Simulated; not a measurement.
An unnamed-code run. Input:

Unnamed-code input:
```yaml
crystal:
  lattice:
    - [2.2212236478, -3.7784953874, 0.0]
    - [2.2212236478, 3.7784953874, 0.0]
    - [0.0, 0.0, 4.4989580719]
  atoms:
    - { symbol: Ga, position: [0.6558422368, 0.3441577632, 0.4152908185] }
    - { symbol: Ga, position: [0.3441577632, 0.6558422368, 0.5847091815] }
    - { symbol: Ga, position: [0.8441577632, 0.1558422368, 0.9152908185] }
    - { symbol: Ga, position: [0.1558422368, 0.8441577632, 0.0847091815] }
kpoints:
  mp_grid: { grid: [11, 11, 9] }
  band_path:
    path:
      - [[0.0, 0.0, 0.0], [-0.5, 0.5, 0.0], [-0.3363946387, 0.6636053613, 0.0]]  # Γ-Y-C_0
      - [[0.3363946387, 0.3363946387, 0.0], [0.0, 0.0, 0.0], [0.0, 0.0, 0.5], [0.3363946387, 0.3363946387, 0.5]]  # Σ_0-Γ-Z-A_0
      - [[-0.3363946387, 0.6636053613, 0.5], [-0.5, 0.5, 0.5], [-0.5, 0.5, 0.0]]  # E_0-T-Y
      - [[0.0, 0.0, 0.0], [0.0, 0.5, 0.0], [0.0, 0.5, 0.5], [0.0, 0.0, 0.5], [-0.5, 0.5, 0.5]]  # Γ-S-R-Z-T
    npoints: 10
hamiltonian:
  xc: r2scan
  dispersion: d4
  pseudopotentials: { paw: { folder: ./paw }, kind: paw }
scf:
  n_extra_bands: 8
  convergence: { dr2_threshold: 0.0000000001 }
  occupations: { method: gaussian, width: 0.1 }
checkpoint: { write: metal.run }
output:
  forces: true
  stress: true
  eigenvalues: true
  cutoff_correction: 700 eV
  dos:
    e_range: [-15.0, 12.0]
    de: 0.05
    nscf_kmesh: { grid: [16, 16, 14] }
    projected: { site_lists: { cell: [Ga] } }
```

Output (shortened):

```
Pseudopotentials: kind: paw
Pseudopotential: Ga, paw, valence charge 13
Functional definition: r2SCAN
Crystal: 4 atoms, lattice volume = 75.518 Å³
Basis set: ecut = 500 eV, 1893 PW (Γ), exchange–correlation on 128×128×144 points (64 copies of the dense FFT grid, shifted against one another)
Bands: 34, of which v1, the nominal top of the filled ones, is band 26 counted from 1 (25 counted from 0)
Symmetry: 8 space group operations
Space group: Cmce (ITA 64), of the structure as read, at distance tolerance 4.2e-5 Å
k-points: 180 of 1089
PAW frozen core: Ga, regenerated for the run's functional
Initial density: superposition of atomic densities (chi_scale 0.1, normalization cell)
Initial wavefunctions: pseudopotential atomic-orbital guess
Eigensolver: davidson
Functional: x = r2scan, c = r2scan; τ floored in thin density (d = 2e-4 eV/Å³)
iter 1 solved again at ethr=7.78e-4 eV; its pass at ethr=3.10e-3 eV (dr2=4.05e-1 eV) is discarded
SCF iter   1: F=—  HF=-15161.365752 eV  |F-HF|=—  |Δ(HF+E_count)|=         —  Δρ=3.44e-2  dr2=4.06e-1  dr2_τ=6.81e-3  ethr=7.78e-4  ⟨swp⟩=1.2  Hψ=29667  notcnv=0
all-band conjugate gradients solve this SCF's bands
preconditioner: auto → Kerker (q_TF=auto, 2.564 Å⁻¹)
SCF iter   2: F=—  HF=-15161.610403 eV  |F-HF|=—  |Δ(HF+E_count)|=   2.45e-1  Δρ=2.48e-2  dr2=2.06e-1  dr2_τ=2.99e-3  ethr=7.78e-4  ⟨swp⟩=3.0  Hψ=12185  notcnv=0
SCF iter   3: F=—  HF=-15161.727022 eV  |F-HF|=—  |Δ(HF+E_count)|=   1.17e-1  Δρ=4.47e-3  dr2=1.30e-2  dr2_τ=2.77e-4  ethr=3.95e-4  ⟨swp⟩=2.0  Hψ=12243  notcnv=0
SCF iter   4: F=—  HF=-15161.714268 eV  |F-HF|=—  |Δ(HF+E_count)|=   1.28e-2  Δρ=2.22e-3  dr2=5.07e-3  dr2_τ=2.28e-5  ethr=2.50e-5  ⟨swp⟩=2.0  Hψ=12244  notcnv=0  defer=3
SCF iter   5: F=—  HF=-15161.716294 eV  |F-HF|=—  |Δ(HF+E_count)|=   2.03e-3  Δρ=9.71e-4  dr2=1.23e-3  dr2_τ=3.50e-6  ethr=9.76e-6  ⟨swp⟩=2.0  Hψ=10642  notcnv=0  defer=3
SCF iter   6: F=—  HF=-15161.716378 eV  |F-HF|=—  |Δ(HF+E_count)|=   8.32e-5  Δρ=2.33e-4  dr2=3.44e-5  dr2_τ=1.71e-7  ethr=2.37e-6  ⟨swp⟩=2.0  Hψ=7204  notcnv=0  defer=3
SCF iter   7: F=—  HF=-15161.716399 eV  |F-HF|=—  |Δ(HF+E_count)|=   2.10e-5  Δρ=6.74e-5  dr2=2.87e-6  dr2_τ=1.78e-8  ethr=6.61e-8  ⟨swp⟩=2.0  Hψ=7205  notcnv=0  defer=3
SCF iter   8: F=—  HF=-15161.716399 eV  |F-HF|=—  |Δ(HF+E_count)|=   4.26e-8  Δρ=9.76e-6  dr2=4.52e-8  dr2_τ=5.66e-10  ethr=5.52e-9  ⟨swp⟩=2.9  Hψ=10418  notcnv=0  defer=3
SCF iter  11: F=-15161.716399 eV  HF=-15161.716399 eV  |F-HF|=3.27e-11  |Δ(HF+E_count)|=  3.89e-10  Δρ=2.43e-7  dr2=5.39e-11  dr2_τ=4.17e-13  ethr=1.00e-12  ⟨swp⟩=4.1  Hψ=20481  notcnv=0
SCF 1 converged in 11 iterations: F = -15161.716399 eV  dr2 = 5.39e-11
NSCF: frozen V_eff on 114 k-points
NSCF: frozen V_eff on 584 k-points
SCF converged after 11 iterations
Free energy (F): -15161.716399 eV
Harris-Foulkes:  -15161.716399 eV  (|F-HF|=3.27e-11)
Internal energy: -15161.712549 eV  (E = F + TS)
E sigma→0 (E₀):  -15161.714474 eV
Entropy (-TS):   -0.003850 eV (-0.962 meV/atom)
Estimated correction to a cutoff of 700 eV: -0.003942 eV
Fermi energy:    9.412053 eV
--- Per-component energies (eV) ---
  E_band       = -186.288044
  E_kinetic    = 444.174040
  E_local      = -5417.893718  (includes V_loc(G=0)·N_el)
  E_nonlocal   = -372.839357
  E_hartree    = 3521.380471
  E_xc         = -230.458455
  E_vxc        = -231.950649  (∫ρ·V_xc dr)
  E_paw        = -8012.200858  (= ΣΔE_a)
  E_vpaw       = -1663.230650  (= ΣTr[D̂ρ^β])
  E_aug_tail   = 0.000140  (compensation charges beyond the density's cutoff)
  E_vtau       = 12.691274  (kinetic-family band-sum trace: ∫τ·v_τ [+ j·A + Jᵃ·Aᵃ] dr)
  E_ewald      = -5090.627942
  E_disp       = -0.634609  (pairwise vdW)
  E_core_change = -2.612261  (= ΣΔE_core)
  E_smearing   = -0.003850  (= −TS)
  E_closure    = 0.000000  (closes the sum)
  Σ components = -15161.716399   (vs F -15161.716399, Δ=0.00e0)
  [band-id]    e_kinetic+e_local+e_nonlocal+2·e_hartree+e_vxc+e_vpaw+e_augmentation_tail+e_vtau = -186.287979   (vs E_band -186.288044, Δ=6.51e-5)
--- Forces (eV/Å), atoms counted from 1 ---
  atom   1  Ga     0.00000000    -0.00058674    -0.00011843
  atom   2  Ga     0.00000000     0.00058674     0.00011843
  atom   3  Ga     0.00000000     0.00058674    -0.00011843
  atom   4  Ga     0.00000000    -0.00058674     0.00011843
  max |Σ_I F_I| component: 1.73e-18 eV/Å
--- Stress (GPa, compression-positive) ---
        0.002416       0.000000       0.000000
        0.000000       0.000563       0.000000
        0.000000       0.000000       0.004233
  P = ⅓ Tr σ = 0.0024 GPa (0.024 kbar)
  The stress holds the Pulay correction. Without it, at fixed plane waves, as pw.x and ABINIT print it: P = -0.0657 GPa
  The stress includes an estimate of the error left by incomplete SCF convergence (largest component  0.0000 GPa …
--- Band table (eV; the first three rows and the last of 180) ---
  k-point 0: bands = ["-6.3016", "-6.2888", "-6.2453", "-6.2321", "-6.2164", "-6.1919", "-6.1182", "-6.0600", "-6.0315", "-6.0079", "-5.9962", "-5.9942", "-5.9746", "-5.9394", "-5.9045", "-5.8535", "-5.7884", "-5.7881", "-5.7474", "-5.6622", "-2.4392", "4.9472", "5.3181", "7.4684", "7.9202", "8.5362", "10.3830", "10.5675", "10.6774", "15.0743", "15.1569", "16.6396", "16.6884", "17.3129"]
  k-point 1: bands = ["-6.2949", "-6.2945", "-6.2403", "-6.2397", "-6.2161", "-6.1859", "-6.1199", "-6.0879", "-6.0167", "-6.0161", "-6.0040", "-5.9836", "-5.9601", "-5.9305", "-5.9190", "-5.8407", "-5.7880", "-5.7872", "-5.7488", "-5.6667", "-2.3413", "3.6431", "6.6486", "7.5679", "8.0075", "8.6028", "10.2933", "10.5808", "10.9525", "14.2440", "14.5387", "15.7933", "16.7976", "16.8035"]
  k-point 2: bands = ["-6.2990", "-6.2741", "-6.2530", "-6.2439", "-6.2145", "-6.1817", "-6.1232", "-6.1021", "-6.0532", "-6.0475", "-5.9705", "-5.9574", "-5.9442", "-5.9270", "-5.9205", "-5.8192", "-5.7872", "-5.7853", "-5.7532", "-5.6806", "-2.0475", "2.2769", "7.8621", "8.0225", "8.2697", "8.7904", "10.2762", "10.5480", "11.3347", "13.4034", "13.6409", "14.4733", "15.8530", "15.8875"]
  k-point 179: bands = ["-6.3267", "-6.3059", "-6.2361", "-6.2251", "-6.2245", "-6.2073", "-6.1724", "-6.1432", "-6.0488", "-6.0102", "-5.9490", "-5.9432", "-5.8927", "-5.8883", "-5.8772", "-5.8597", "-5.7874", "-5.7723", "-5.7387", "-5.7220", "0.8443", "1.6212", "3.6088", "4.1607", "7.5523", "8.3408", "8.4757", "8.9241", "15.7059", "16.5533", "17.9732", "18.3061", "18.4577", "19.3103"]
  band table: 34 of 34 bands, residual norms ≤ 1.0e-3 eV
```

Cost: around 2.1 core-minutes (rough) on shared cores.

Symmetry was held in the r²SCAN+D4 relaxation. The pairwise dispersion correction was not fitted to metals. Axis ratios of metals converge slowly with the k-mesh, so a and c are less sure than the volume. Spin–orbit coupling is left out wherever it is not named.

Potentials: the earlier of the program's two PAW sets. The files were generated under PBE; for other functionals the program regenerates the frozen cores, and for LDA and PBEsol the local potential too.

The unnamed code is a plane-wave DFT program.
